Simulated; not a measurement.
Theory: DFT PBE, scalar-relativistic, plane waves, PAW. Settings: cutoff 420 eV, Γ-centred meshes spaced at most about 0.3 Å⁻¹, and about 0.25 Å⁻¹ or finer for metals (2π included), Gaussian smearing. Spin is collinear.

All energies are static (0 K, no zero-point motion).

Compare these two cells of Ti3VO8, each relaxed at this level.

A. (parallel moments up to 0.7 μB)

```cif
data_structure
_symmetry_space_group_name_H-M 'Cmmm'
_symmetry_Int_Tables_number 65
_cell_length_a 6.5276
_cell_length_b 6.5612
_cell_length_c 5.8786
_cell_angle_alpha 90.000
_cell_angle_beta 90.000
_cell_angle_gamma 90.000
_cell_volume 251.77
loop_
_atom_site_label
_atom_site_type_symbol
_atom_site_symmetry_multiplicity
_atom_site_Wyckoff_symbol
_atom_site_fract_x
_atom_site_fract_y
_atom_site_fract_z
_atom_site_occupancy
Ti1 Ti 2 d 0.00000 0.00000 0.50000 1
Ti2 Ti 4 l 0.50000 0.00000 0.24907 1
V1 V 2 a 0.00000 0.00000 0.00000 1
O1 O 8 n 0.50000 0.69412 0.24492 1
O2 O 4 h 0.69540 0.00000 0.50000 1
O3 O 4 g 0.69910 0.00000 0.00000 1
```

B. (parallel moments up to 0.7 μB)

```cif
data_structure
_symmetry_space_group_name_H-M 'Immm'
_symmetry_Int_Tables_number 71
_cell_length_a 5.8798
_cell_length_b 6.5278
_cell_length_c 6.5584
_cell_angle_alpha 90.000
_cell_angle_beta 90.000
_cell_angle_gamma 90.000
_cell_volume 251.73
loop_
_atom_site_label
_atom_site_type_symbol
_atom_site_symmetry_multiplicity
_atom_site_Wyckoff_symbol
_atom_site_fract_x
_atom_site_fract_y
_atom_site_fract_z
_atom_site_occupancy
Ti1 Ti 4 e 0.74950 0.00000 0.00000 1
Ti2 Ti 2 c 0.00000 0.00000 0.50000 1
V1 V 2 d 0.00000 0.50000 0.00000 1
O1 O 8 m 0.24463 0.50000 0.19399 1
O2 O 4 h 0.00000 0.30378 0.50000 1
O3 O 4 g 0.00000 0.80199 0.00000 1
```

Question: Which arrangement of the elements on these sites is preferred, and by what margin?

Answer: They are level within the accuracy (under 1 meV/atom apart). The two share one framework of sites and differ in which element sits where. A has Ti and V ordered on rutile sites, space group Cmmm (No. 65), 10.5 Å³/atom and no gap on its mesh; B has Ti and V ordered on rutile sites, space group Immm (No. 71), 10.5 Å³/atom and no gap. Counting O atoms around Ti and V (those within 1.25 times the shortest such distance or 1.15 times the sum of covalent radii, 1.27 where that leaves under three), A and B both have Ti 6, V 6. Both come from invented guesses. Shaken at random and relaxed again, B came back.

For metals, differences of a few meV/atom aren't resolved. In such compounds of Ti and V a zero gap at this level may well be an artefact, since no Hubbard U is applied. The magnetic state reached may not be the lowest. Cells without such a test can be saddle points.
